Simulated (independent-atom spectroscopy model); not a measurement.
## X-ray reflectivity of AlAs / CaF₂ / InP / SiO₂

Simulated: specular X-ray reflectivity by Parratt recursion with Névot-Croce roughness and Henke factors; no beam divergence or background; θ is the grazing angle of incidence, not 2θ. Photon energy 8047.8 eV; layers from the top.

| layer | density (g/cm³) | thickness (nm) | roughness of its top (nm) |
| --- | --- | --- | --- |
| AlAs | 3.48 | 8.14 | 0.19 |
| CaF₂ | 2.88 | 2.28 | 0.22 |
| InP | 4.3 | 12.1 | 0.76 |
| SiO₂ | 2.2 | substrate | 0.35 |

```csv
θ (°),log₁₀ R
0.09,-0.01
0.13,-0.02
0.17,-0.02
0.21,-0.04
0.25,-0.12
0.29,-0.46
0.33,-2.28
0.37,-1.50
0.41,-1.47
0.45,-1.97
0.49,-2.34
0.53,-2.07
0.57,-2.11
0.61,-2.56
0.65,-3.84
0.69,-3.08
0.73,-2.77
0.77,-2.92
0.81,-3.38
0.85,-3.33
0.89,-3.01
0.93,-2.98
0.97,-3.26
1.01,-3.95
1.05,-4.14
1.09,-3.67
1.13,-3.67
1.17,-4.06
1.21,-4.40
1.25,-3.87
1.29,-3.66
1.33,-3.74
1.37,-4.12
1.41,-4.57
1.45,-4.26
1.49,-4.09
1.53,-4.23
1.57,-4.76
1.61,-4.92
1.65,-4.41
```

The reflectivity stays below one half from 0.29° on. Away from its ends the grid shows 8 minima deeper than 0.02 in log₁₀ R, and log₁₀ R is -4.4 at 1.65°.
